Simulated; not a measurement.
A starting guess for C:

```
CELL_PARAMETERS angstrom
      1.26100     0.72804     6.17761
     -1.26100     0.72804     6.17761
      0.00000    -1.45608     6.17761
ATOMIC_POSITIONS crystal
  C  0.73611 0.73611 0.73611
  C  0.81944 0.81944 0.81944
  C  0.18056 0.18056 0.18056
  C  0.26389 0.26389 0.26389
  C  0.95833 0.95833 0.95833
  C  0.04167 0.04167 0.04167
```

What pressure and largest force component does plane-wave PAW r²SCAN find here?

-1.6 GPa and 0.38 eV/Å.

Cell and atoms are relaxed under the start's symmetry. What changes?

The volume shrinks by 0.4 % and the energy changes by -4 meV/atom; space group R-3m. Structure at the end of this first relaxation, on an 11×11×11 k-mesh:
```
CELL_PARAMETERS angstrom
      1.25382     0.72389     6.22472
     -1.25382     0.72389     6.22472
      0.00000    -1.44778     6.22472
ATOMIC_POSITIONS crystal
  C  0.73564 0.73564 0.73564
  C  0.81936 0.81936 0.81936
  C  0.18064 0.18064 0.18064
  C  0.26436 0.26436 0.26436
  C  0.95880 0.95880 0.95880
  C  0.04120 0.04120 0.04120
```

The start was built by geometry: it is the 9R stacking of diamond, with fourfold-bonded carbon, and not rhombohedral graphite, which shares its space group. It is not the phase usual at ambient conditions (space group No. 194, 227). Symmetry was held in the r²SCAN relaxation; its stability against distortions is not shown here.

Potentials: the later of the program's two PAW sets.
